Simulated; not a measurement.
Geometry optimisation: input, command and trajectory.

```yaml
crystal:
  lattice:
    - [1.4985445329, -2.1492856681, 0.0]
    - [1.4985445329, 2.1492856681, 0.0]
    - [0.0, 0.0, 4.2219434375]
  atoms:
    - { symbol: Mn, position: [0.0, 0.0, 0.0], spin: 1.41 }
    - { symbol: W, position: [0.5, 0.5, 0.5], spin: -0.17 }
basis:
  ecutwfc: 420
kpoints:
  mp_grid: { grid: [16, 16, 10] }
hamiltonian:
  xc: pbesol
scf:
  occupations: { method: gaussian, width: 0.1 }
output:
  forces: true
  stress: true
  eigenvalues: true
  populations: true
magnetization:
  spin_polarized: true
relax:
  adjacent_minimum: "off"
  f_tol: 0.01
  max_steps: 60
  cell: { stress_tol: 0.1 }
```

```bash
dft run input.yaml --threads 1 --pin off --max-ram 1331MiB --backend cpu --events-out ev --progress --plain --runs-dir out
```

Theory: DFT PBEsol, scalar-relativistic, plane waves, PAW.

Of 6 frames 5 are shown, positions in Å and forces in eV/Å; the SCF threshold varies from step to step. Steps run on the plane waves of an earlier cell, with a Pulay correction in the pressure. The basis is chosen afresh for the last frame, the zero of the energies, and at times for earlier ones too; energy and pressure step there, also at an unchanged geometry.

```xyz
2
Lattice="1.4985 -2.1493 0.0000 1.4985 2.1493 0.0000 0.0000 0.0000 4.2219" Properties=species:S:1:pos:R:3:forces:R:3 pbc="T T T" step=1 free_energy_over_end_meV_per_atom=19.51 pressure_GPa=-3.19
Mn    0.0000    0.0000    0.0000    0.0000    0.0000    0.0000
W     1.4985    0.0000    2.1110    0.0000    0.0000    0.0000
2
Lattice="1.5474 -2.1227 0.0000 1.5474 2.1227 0.0000 0.0000 0.0000 4.0565" Properties=species:S:1:pos:R:3:forces:R:3 pbc="T T T" step=2 free_energy_over_end_meV_per_atom=0.97 pressure_GPa=1.95
Mn    0.0000    0.0000    0.0000    0.0000    0.0000    0.0000
W     1.5474    0.0000    2.0282    0.0000    0.0000    0.0000
2
Lattice="1.5524 -2.1426 0.0000 1.5524 2.1426 0.0000 0.0000 0.0000 4.0511" Properties=species:S:1:pos:R:3:forces:R:3 pbc="T T T" step=3 free_energy_over_end_meV_per_atom=0.28 pressure_GPa=-1.23
Mn    0.0000    0.0000    0.0000    0.0000    0.0000    0.0000
W     1.5524    0.0000    2.0255    0.0000    0.0000    0.0000
2
Lattice="1.5486 -2.1379 0.0000 1.5486 2.1379 0.0000 0.0000 0.0000 4.0525" Properties=species:S:1:pos:R:3:forces:R:3 pbc="T T T" step=4 free_energy_over_end_meV_per_atom=-0.03 pressure_GPa=-0.05
Mn    0.0000    0.0000    0.0000    0.0000    0.0000    0.0000
W     1.5486    0.0000    2.0262    0.0000    0.0000    0.0000
2
Lattice="1.5478 -2.1381 0.0000 1.5478 2.1381 0.0000 0.0000 0.0000 4.0533" Properties=species:S:1:pos:R:3:forces:R:3 pbc="T T T" step=6 free_energy_over_end_meV_per_atom=0.00 pressure_GPa=0.01
Mn    0.0000    0.0000    0.0000    0.0000    0.0000    0.0000
W     1.5478    0.0000    2.0266    0.0000    0.0000    0.0000
```

Spin-orbit coupling is left out, which matters for the bands of heavy elements. 

Run time: the PBEsol cell relaxation behind this (2 atoms in its input) needed 4.4 min of wall time on one thread (processor not recorded). The program was a development build.
